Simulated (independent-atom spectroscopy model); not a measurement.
## X-ray reflectivity of Pd / LiNbO₃ / Si₃N₄ / Cr / InP

Simulated: specular X-ray reflectivity by Parratt recursion with Névot-Croce roughness and Henke factors; no beam divergence or background; θ is the grazing angle of incidence, not 2θ. Photon energy 17479.3 eV; layers from the top.

| layer | density (g/cm³) | thickness (nm) | roughness of its top (nm) |
| --- | --- | --- | --- |
| Pd | 10.65 | 35.3 | 0.12 |
| LiNbO₃ | 3.98 | 9.89 | 0.86 |
| Si₃N₄ | 3.02 | 32.7 | 0.71 |
| Cr | 7.05 | 23.4 | 0.71 |
| InP | 4.81 | substrate | 0.3 |

(θ (°), log₁₀ R): (0.060, -0.01), (0.070, -0.01), (0.080, -0.01), (0.090, -0.01), (0.100, -0.01), (0.110, -0.01), (0.120, -0.01), (0.130, -0.02), (0.140, -0.02), (0.150, -0.02), (0.160, -0.03), (0.170, -0.03), (0.180, -0.04), (0.190, -0.06), (0.200, -0.13), (0.210, -0.73), (0.220, -0.67), (0.230, -1.18), (0.240, -0.87), (0.250, -0.84), (0.260, -1.99), (0.270, -1.51), (0.280, -1.16), (0.290, -1.28), (0.300, -1.96), (0.310, -1.98), (0.320, -1.75), (0.330, -1.47), (0.340, -2.05), (0.350, -2.00), (0.360, -2.60), (0.370, -1.76), (0.380, -1.96), (0.390, -2.32), (0.400, -2.48), (0.410, -2.65), (0.420, -1.99), (0.430, -2.18), (0.440, -2.57), (0.450, -2.78), (0.460, -2.60), (0.470, -2.42), (0.480, -2.37), (0.490, -2.99), (0.500, -2.63), (0.510, -3.23), (0.520, -2.47), (0.530, -2.89), (0.540, -2.72), (0.550, -3.04), (0.560, -3.23), (0.570, -2.82), (0.580, -2.91), (0.590, -2.91), (0.600, -2.97), (0.610, -3.36), (0.620, -3.14), (0.630, -3.05), (0.640, -3.16), (0.650, -3.05)

The reflectivity stays below one half from 0.21° on. Away from its ends the grid shows 14 minima deeper than 0.02 in log₁₀ R, and log₁₀ R is -3.1 at 0.65°. Above the critical angle this step would barely resolve the fastest fringes.
